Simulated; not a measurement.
Input file for the program:

Input:
```yaml
crystal:
  lattice:
    - [4.9786601354, 0.0, 0.0]
    - [-2.4893300677, 4.311646154, 0.0]
    - [0.0, 0.0, 2.8682334953]
  atoms:
    - { symbol: Ti, position: [0.6666666667, 0.3333333333, 0.5] }
    - { symbol: Ti, position: [0.3333333333, 0.6666666667, 0.5] }
    - { symbol: Ti, position: [0.0, 0.0, 0.0] }
    - { symbol: O, position: [0.6057030335, 0.6057030335, 0.0] }
    - { symbol: O, position: [0.0, 0.3942969665, 0.0] }
    - { symbol: O, position: [0.3942969665, 0.0, 0.0] }
kpoints:
  mp_grid: { grid: [10, 10, 14] }
  band_path:
    path:
      - [[0.0, 0.0, 0.0], [0.5, 0.0, 0.0], [0.3333333333, 0.3333333333, 0.0], [0.0, 0.0, 0.0], [0.0, 0.0, 0.5], [0.5, 0.0, 0.5], [0.3333333333, 0.3333333333, 0.5], [0.0, 0.0, 0.5]]  # Γ-M-K-Γ-A-L-H-A
      - [[0.5, 0.0, 0.5], [0.5, 0.0, 0.0]]  # L-M
      - [[0.3333333333, 0.3333333333, 0.5], [0.3333333333, 0.3333333333, 0.0]]  # H-K
    npoints: 12
hamiltonian:
  xc: r2scan
  pseudopotentials: { paw: { folder: ./paw }, kind: paw }
scf:
  n_extra_bands: 12
  convergence: { dr2_threshold: 0.0000000001 }
  occupations: { method: gaussian, width: 0.05 }
checkpoint: { write: metal.run }
output:
  forces: true
  stress: true
  eigenvalues: true
  cutoff_correction: 700 eV
  dos:
    e_range: [-15.0, 12.0]
    de: 0.05
    nscf_kmesh: { grid: [15, 15, 22] }
    projected: { site_lists: { cell: [O, Ti] } }
```

Output (shortened):

```
Pseudopotential: Ti, paw, valence charge 12
Pseudopotential: O, paw, valence charge 6
Functional definition: r2SCAN
Crystal: 6 atoms, lattice volume = 61.570 Å³
Basis set: ecut = 500 eV, 1565 PW (Γ), exchange–correlation on 160×160×96 points (64 copies of the dense FFT grid, shifted against one another)
Bands: 39, of which v1, the nominal top of the filled ones, is band 27 counted from 1 (26 counted from 0)
Symmetry: 12 space group operations
Space group: P-62m (ITA 189), of the structure as read, at distance tolerance 3.9e-5 Å
k-points: 112 of 1400 (time reversal used)
SCF iter   1: F=—  HF=-9227.733960 eV  |F-HF|=—  |Δ(HF+E_count)|=         —  Δρ=9.08e-2  dr2=8.35e0  dr2_τ=2.24e-1  ethr=3.10e-3  ⟨swp⟩=5.3  Hψ=14507  notcnv=0  defer=6
preconditioner: auto → Resta (q_TF=auto, 2.669 Å⁻¹)
SCF iter   2: F=—  HF=-9228.248181 eV  |F-HF|=—  |Δ(HF+E_count)|=   5.14e-1  Δρ=8.14e-2  dr2=5.90e0  dr2_τ=4.61e-1  ethr=3.10e-3  ⟨swp⟩=2.4  Hψ=8974  notcnv=0  defer=510
preconditioner: auto → Kerker (q_TF=auto, 2.669 Å⁻¹)
SCF iter   3: F=—  HF=-9227.763561 eV  |F-HF|=—  |Δ(HF+E_count)|=   4.85e-1  Δρ=2.67e-2  dr2=3.10e-1  dr2_τ=1.82e-2  ethr=3.10e-3  ⟨swp⟩=2.0  Hψ=6122  notcnv=0  defer=491
SCF iter   4: F=—  HF=-9227.904864 eV  |F-HF|=—  |Δ(HF+E_count)|=   1.41e-1  Δρ=1.40e-2  dr2=1.31e-1  dr2_τ=4.99e-3  ethr=5.74e-4  ⟨swp⟩=2.6  Hψ=5891  notcnv=0  defer=492
SCF iter   5: F=—  HF=-9227.938076 eV  |F-HF|=—  |Δ(HF+E_count)|=   3.32e-2  Δρ=4.55e-3  dr2=1.75e-2  dr2_τ=6.13e-4  ethr=2.43e-4  ⟨swp⟩=2.8  Hψ=6200  notcnv=0  defer=492
SCF iter   6: F=—  HF=-9227.939150 eV  |F-HF|=—  |Δ(HF+E_count)|=   1.07e-3  Δρ=1.88e-3  dr2=3.63e-3  dr2_τ=1.30e-4  ethr=3.23e-5  ⟨swp⟩=2.0  Hψ=6023  notcnv=0  defer=492
SCF iter   7: F=—  HF=-9227.938791 eV  |F-HF|=—  |Δ(HF+E_count)|=   3.59e-4  Δρ=3.74e-4  dr2=9.13e-5  dr2_τ=3.30e-6  ethr=6.72e-6  ⟨swp⟩=2.0  Hψ=4941  notcnv=0  defer=492
SCF iter   8: F=—  HF=-9227.938801 eV  |F-HF|=—  |Δ(HF+E_count)|=   9.81e-6  Δρ=1.83e-4  dr2=3.78e-5  dr2_τ=1.09e-6  ethr=1.69e-7  ⟨swp⟩=2.0  Hψ=5867  notcnv=0  defer=492
SCF iter  13: F=-9227.938806 eV  HF=-9227.938806 eV  |F-HF|=2.18e-11  |Δ(HF+E_count)|=  1.46e-11  Δρ=2.08e-7  dr2=3.50e-11  dr2_τ=1.43e-12  ethr=1.00e-12  ⟨swp⟩=8.8  Hψ=14977  notcnv=0
SCF 1 converged in 13 iterations: F = -9227.938806 eV  dr2 = 3.50e-11
NSCF: frozen V_eff on 111 k-points
NSCF: frozen V_eff on 324 k-points
SCF converged after 13 iterations
Free energy (F): -9227.938806 eV
Harris-Foulkes:  -9227.938806 eV  (|F-HF|=2.18e-11)
Internal energy: -9227.937849 eV  (E = F + TS)
E sigma→0 (E₀):  -9227.938327 eV
Entropy (-TS):   -0.000957 eV (-0.160 meV/atom)
Estimated correction to a cutoff of 700 eV: -0.023597 eV
Fermi energy:    16.133969 eV
--- Per-component energies (eV) ---
  E_band       = -417.743863
  E_kinetic    = 1360.166457
  E_local      = -3159.941610  (includes V_loc(G=0)·N_el)
  E_nonlocal   = 334.992290
  E_hartree    = 1230.995971
  E_xc         = -553.926510
  E_vxc        = -794.617862  (∫ρ·V_xc dr)
  E_paw        = -3645.465445  (= ΣΔE_a)
  E_vpaw       = -670.586364  (= ΣTr[D̂ρ^β])
  E_aug_tail   = 0.000728  (compensation charges beyond the density's cutoff)
  E_vtau       = 50.250557  (kinetic-family band-sum trace: ∫τ·v_τ [+ j·A + Jᵃ·Aᵃ] dr)
  E_ewald      = -4793.903537
  E_core_change = -0.856192  (= ΣΔE_core)
  E_smearing   = -0.000957  (= −TS)
  E_closure    = 0.000000  (closes the sum)
  Σ components = -9227.938806   (vs F -9227.938806, Δ=0.00e0)
  [band-id]    e_kinetic+e_local+e_nonlocal+2·e_hartree+e_vxc+e_vpaw+e_augmentation_tail+e_vtau = -417.743863   (vs E_band -417.743863, Δ=4.25e-7)
--- Forces (eV/Å), atoms counted from 1 ---
  atom   1  Ti     0.00000000     0.00000000     0.00000000
  atom   2  Ti     0.00000000     0.00000000     0.00000000
  atom   3  Ti     0.00000000     0.00000000     0.00000000
  atom   4  O      0.00007286     0.00012620     0.00000000
  atom   5  O      0.00007286    -0.00012620     0.00000000
  atom   6  O     -0.00014573     0.00000000     0.00000000
  max |Σ_I F_I| component: 8.85e-17 eV/Å
--- Stress (GPa, compression-positive) ---
       -0.020346       0.000000       0.000000
        0.000000      -0.020346       0.000000
        0.000000       0.000000       0.009458
  P = ⅓ Tr σ = -0.0104 GPa (-0.104 kbar)
--- Band table (eV; the first three rows and the last of 112) ---
  k-point 0: bands = ["-44.6399", "-44.5586", "-44.1122", "-20.0710", "-20.0710", "-19.7678", "-19.7678", "-19.7208", "-19.6269", "-19.4542", "-19.4542", "-18.8992", "-7.3634", "-5.8261", "-5.8261", "6.4019", "8.0447", "8.0447", "9.0257", "9.0257", "9.1678", …
  k-point 1: bands = ["-44.6369", "-44.5560", "-44.1098", "-20.0634", "-20.0634", "-19.7621", "-19.7621", "-19.7530", "-19.6509", "-19.4548", "-19.4548", "-18.9205", "-7.3103", "-5.8375", "-5.8375", "6.4904", "8.0089", "8.0089", "8.9842", "8.9842", "9.1978", …
  k-point 2: bands = ["-44.6288", "-44.5488", "-44.1033", "-20.0422", "-20.0422", "-19.8425", "-19.7459", "-19.7459", "-19.7176", "-19.4570", "-19.4570", "-18.9799", "-7.1609", "-5.8698", "-5.8698", "6.7409", "7.9047", "7.9047", "8.8709", "8.8709", "9.1066", …
  k-point 111: bands = ["-44.5482", "-44.5388", "-44.0650", "-20.2628", "-20.2236", "-19.9654", "-19.7923", "-19.7482", "-19.5855", "-19.4805", "-19.4719", "-19.3016", "-6.2535", "-6.0380", "-6.0306", "7.2299", "7.4194", "7.6231", "7.6506", "7.9716", …
```

Cost: very roughly 2.4 core-minutes on shared cores.

The workflow started from a Materials Project entry (that database holds measured and hypothetical structures alike); the Crystallography Open Database copy checked does not list it. COD files the formula under space group No. 12, 225, so this cell is another polymorph or a model. Its standing as an ambient phase is unchecked. Symmetry was held in the r²SCAN relaxation; whether a distortion lowers the energy is not shown. No spin polarisation was allowed. Without spin polarisation and U, an open-shell compound can come out a false metal.

Potentials: the earlier of the program's two PAW sets. The files were generated under PBE; for other functionals the program regenerates the frozen cores, and for LDA and PBEsol the local potential too.

The program is a plane-wave DFT code.
